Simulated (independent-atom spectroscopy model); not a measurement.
**Bi₂Ir₂O₇: microprobe k-ratios**

Material: Bi₂Ir₂O₇, density 10.972 g/cm³ (from a DFT-relaxed cell). k-ratios are calculated against notional pure-element standards by Monte Carlo with 8000 tracks; absorption is included, secondary fluorescence is not, and H to Be give no line. Absorption of lines under 1 keV comes from tables that are poor there, so their k-ratios are uncertain by tens of per cent; lines near an edge of the matrix are ill-defined too.

Beam 20 keV at normal incidence, take-off angle 40°.

```
 line  mass share (%)  k-ratio  k / mass fraction  escaping fraction  mean depth (nm)
Bi Mα            45.7    0.348               0.76               0.57              260
Ir Mα            42.0    0.387               0.92               0.63              260
 O Kα            12.2   0.0391               0.32               0.12              280
```

Run: 0.83 s of CPU time on 1 thread of Intel(R) Xeon(R) Processor @ 2.60GHz (shared host), peak memory 0.87 GiB. The time includes the standards where they had not yet been cached.
